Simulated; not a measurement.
Sb:
```
Sb
1.0
    4.37355     0.00000     0.00000
    0.00000     4.73117     0.00000
    0.00000     0.00000    33.00000
Sb
4
Direct
  0.00000   0.01470   0.54825
  0.50000   0.51470   0.45175
  0.50000   0.60516   0.53746
  0.00000   0.10516   0.46254
```
Free-standing layer in the xy plane with vacuum along z and no interaction between images.

Relaxed with PBE. Special points in fractions of this cell's reciprocal vectors: Γ (0.000, 0.000, 0.000); X (0.500, 0.000, 0.000); S (0.500, 0.500, 0.000); Y (0.000, 0.500, 0.000).

Problem. List the band energies nearest the valence-band maximum at these points for plane-wave PAW PBE.

Solution. In eV from the valence-band maximum; about four levels below and three above (degenerate sets whole), none deeper than 8.9 eV; points with the same levels are listed once.

```csv
k,below,above
Γ,-3.17 -1.84 -1.74 -0.76,0.46 1.61 2.10
X,-1.88 -1.88 -1.58 -1.58,0.67 0.67 0.86 0.86
S,-3.67 -3.67 -2.02 -2.02,1.84 1.84 3.46 3.46
Y,-1.79 -1.79 -0.91 -0.91,0.91 0.91 1.09 1.09
```

Space group Pmn2_1 (polar puckered (GeS)-type). The layer was typed in or built on a layer type; whether it exists free-standing was not checked. The PBE relaxation kept the symmetry of its start; whether a distortion lowers the energy is not shown. Spin–orbit coupling is left out wherever it is not named.

Potentials: the later of the program's two PAW sets.
